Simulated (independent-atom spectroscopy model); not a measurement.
Simulated: angle-resolved photoelectron peak ratio of a uniform film on a substrate, with effective attenuation lengths from TPP-2M inelastic mean free paths (nominal band gaps) corrected for elastic scattering by the single-scattering albedo, Dirac-Hartree-Slater cross sections, magic-angle geometry in the dipole approximation. Angles are from the surface normal. Film AlAs (3.65 g/cm³) on Al₂O₃ (3.95 g/cm³), photon energy 1486.7 eV, peaks As 3p3/2 (film) and O 1s (substrate).

Attenuation lengths: 2.59 nm for the film peak in the film, 1.93 nm for the substrate peak in the film and 2.06 nm in the substrate.

Question: The model is R = R∞·[1 − exp(−d/(L_f cos θ))]/exp(−d/(L_s cos θ)), with L_f and L_s the lengths of the film and substrate peaks in the film, and R∞ = 0.3570 the ratio of the two bulk signals. How thick is the film?

```csv
emission angle (°),film/substrate ratio
0,52.8
10,57.1
20,73.3
30,116
40,249
```

Answer: d = 9.7 nm. At normal emission 1 − exp(−d/L_f) = 0.976 and exp(−d/L_s) = 0.00660, which gives R ≈ 52.8.
